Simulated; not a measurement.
Na2S (anti-fluorite, Fm-3m), PBEsol in a plane-wave PAW code: ε∞ = 3.55, cell volume 68.70 Å³. Infrared-active transverse modes:

```csv
ω_TO (cm⁻¹),oscillator strength S_xx (e²/amu)
205.0,0.1938
```

Q: Compute the static dielectric constant.

A: Each mode adds (4.921e7/V) S/ω²: 3.31. So ε0 = 6.86.

Q: What LO frequency does the Lyddane–Sachs–Teller relation give?

A: ω_LO = ω_TO √(ε0/ε∞) = 285 cm⁻¹.

The PBEsol relaxation kept the symmetry of its start; of distortions, only those at the zone centre were tested.

Potentials: the later of the program's two PAW sets.
